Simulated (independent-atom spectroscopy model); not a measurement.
Calculated for a thin film: kinematic factor at the mean atomic weight, Rutherford cross section in the laboratory frame with L'Ecuyer screening, area = atoms × cross section. Energy loss, isotope splitting and nuclear resonances are left out, resolution is ideal, and atoms about as light as the ion give no peak. Conditions: 2 MeV ⁴He ions, scattering angle 160°.

**Question.** Every element of the compound shows at least one peak. Which elements are present, and in what ratio?

| energy (keV) | relative intensity |
| --- | --- |
| 1120 | 47.8 |
| 1445 | 52.7 |
| 1534 | 100.0 |

In this model the signal per atom, relative to the largest, is 0.209 for the peak at 1120, 0.615 for the peak at 1445, 1.00 for the peak at 1534.

**Answer.** Ti₆Al₁₆Ni₇. Assignments: 1120 Al, 1445 Ti, 1534 Ni. Intensity over signal per atom gives Al 47.8/0.209 ≈ 230, Ti 52.7/0.615 ≈ 86, Ni 100.0/1.00 ≈ 100, in the ratio 16 : 6 : 7.
